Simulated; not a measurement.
## How far is this Zr₃TiC₄ from the hull?

Computed with DFT PBE, scalar-relativistic, plane waves, PAW. All cells share a 420 eV cutoff and Γ-centred k meshes spaced at most about 0.3 Å⁻¹ (about 0.25 or finer for metals, 2π included). No spin polarisation.

The zero of energy is the elements' standard structures at the same level; no fitted shifts are applied.

These are static total energies at zero pressure. The reference form of C is held partly by dispersion forces, which this level lacks.

The competitors are the elements and 10 reference phases of this chemical system (from databases or known types, among them Ti2C, Ti3C2, Ti8C5, TiC, Zr10C9, ZrC, ZrTi, ZrTi2), relaxed at the same level; other known phases may be missing.

The candidate was reached from: Zr and Ti ordered on rock salt sites.

```yaml
crystal:
  lattice:
    - [3.27963, 0.00000, 0.00000]
    - [0.00000, 3.27963, 0.00000]
    - [0.00000, 0.00000, 9.23298]
  atoms:
    - { symbol: Zr, position: [0.00000, 0.00000, 0.24287] }
    - { symbol: Zr, position: [0.50000, 0.50000, 0.50000] }
    - { symbol: Zr, position: [0.00000, 0.00000, 0.75713] }
    - { symbol: Ti, position: [0.50000, 0.50000, 0.00000] }
    - { symbol: C, position: [0.00000, 0.00000, 0.00000] }
    - { symbol: C, position: [0.50000, 0.50000, 0.24036] }
    - { symbol: C, position: [0.00000, 0.00000, 0.50000] }
    - { symbol: C, position: [0.50000, 0.50000, 0.75964] }
```

The lowest competing mixture at this composition:

```csv
phase,space group,source,share of atoms,ΔE_f (eV/atom)
TiC,Fm-3m (No. 225),textbook type,0.2500,-0.831
ZrC,Fm-3m (No. 225),textbook type,0.7500,-0.858
```

Question: What are the hull's energy here, the candidate's formation energy and its margin?

Answer: The hull lies at -0.851 eV/atom, the weighted sum of the last column. The candidate has -0.795 eV/atom, which is 56 meV/atom above it. The candidate matches no cell in the subsets of the Crystallography Open Database and the Materials Project at hand. It is metastable at best. Checks: no imaginary mode on a 2×2×1 q mesh.
